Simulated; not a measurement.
Ag₂F:
```cif
data_Ag2F
_chemical_formula_sum 'F1 Ag2'
_space_group_name_H-M_alt 'P-3m1'
_space_group_IT_number 164
_space_group_name_Hall '-P 3 2"'
_cell_length_a 3.04591
_cell_length_b 3.04591
_cell_length_c 5.78969
_cell_angle_alpha 90.000
_cell_angle_beta 90.000
_cell_angle_gamma 120.000
loop_
_atom_site_label
_atom_site_type_symbol
_atom_site_symmetry_multiplicity
_atom_site_Wyckoff_symbol
_atom_site_fract_x
_atom_site_fract_y
_atom_site_fract_z
_atom_site_occupancy
F1 F 1 a 0.00000 0.00000 0.00000 1
Ag1 Ag 2 d 0.66667 0.33333 0.30807 1
```

Relaxed at zero pressure with plane-wave PAW PBE.

The volume is raised by 6 % and shape and atoms relax at that volume. What pressure results, and how do the axes share the change?

-3.6 GPa; a 2.9 %, b 2.9 %, c 0.1 %; the energy rises by 11 meV/atom.

Give the new structure.


Space group P-3m1 (No. 164); a = b = 3.135 Å, c = 5.794 Å, α = β = 90.00°, γ = 120.00°

```tsv
atom	site	symmetry	x	y	z
F	1a	-3m.	0.0000	0.0000	0.0000
Ag	2d	3m.	0.6667	0.3333	0.3085
```

The phase is kept; no other phase was compared at this pressure.

The workflow started from an entry of the Crystallography Open Database (COD). Its standing as an ambient phase is unchecked. The cell was relaxed with PBE under the symmetry of its start; whether a distortion lowers the energy is not shown. No spin polarisation was allowed.

Potentials: the later of the program's two PAW sets.
